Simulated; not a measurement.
SiGe:
```xyz
4
Lattice="1.9620 1.1327 6.3989 -1.9620 1.1327 6.3989 0.0000 -2.2655 6.3989" Properties=species:S:1:pos:R:3 pbc="T T T"
Si     0.0000     0.0000    18.0221
Si     0.0000     0.0000     1.1746
Ge     0.0000     0.0000     8.3694
Ge     0.0000     0.0000    10.8272
```

Relaxed with r²SCAN. Special points in fractions of this cell's reciprocal vectors: Γ (0.000, 0.000, 0.000); T (0.500, 0.500, 0.500); H2 (0.812, 0.188, 0.500); H0 (0.500, -0.188, 0.188); L (0.500, 0.000, 0.000); S0 (0.344, -0.344, 0.000); S2 (0.656, 0.000, 0.344); F (0.500, 0.000, 0.500).

Question: List the band energies nearest the valence-band maximum at these points for r²SCAN with spin–orbit coupling (plane waves, PAW).

Answer: In eV from the valence-band maximum; about four levels below and three above (degenerate sets whole), none deeper than 8.9 eV; points with the same levels are listed once.

| k | below | above |
|---|---|---|
| Γ | -0.02 -0.02 0.00 0.00 | 1.18 1.18 2.11 2.11 |
| T | -0.89 -0.89 -0.86 -0.86 | 1.61 1.61 1.66 1.66 |
| H2 | -2.68 -2.68 -2.50 -2.50 | 1.72 1.72 2.36 2.36 |
| L | -2.53 -2.53 -2.45 -2.45 | 1.67 1.67 1.73 1.73 |
| S0 | -2.85 -2.85 -2.45 -2.45 | 1.58 1.58 3.57 3.57 |
| F | -1.48 -1.48 -1.37 -1.37 | 0.59 0.59 0.94 0.94 |

Space group R-3m. The start of the workflow was typed in or built on a structure type; neither database checked (COD, Materials Project) lists it. Its standing as an ambient phase is unchecked. The cell was relaxed with r²SCAN under the symmetry of its start; whether a distortion lowers the energy is not shown.

Potentials: the earlier of the program's two PAW sets. The files were generated under PBE; for other functionals the program regenerates the frozen cores, and for LDA and PBEsol the local potential too.
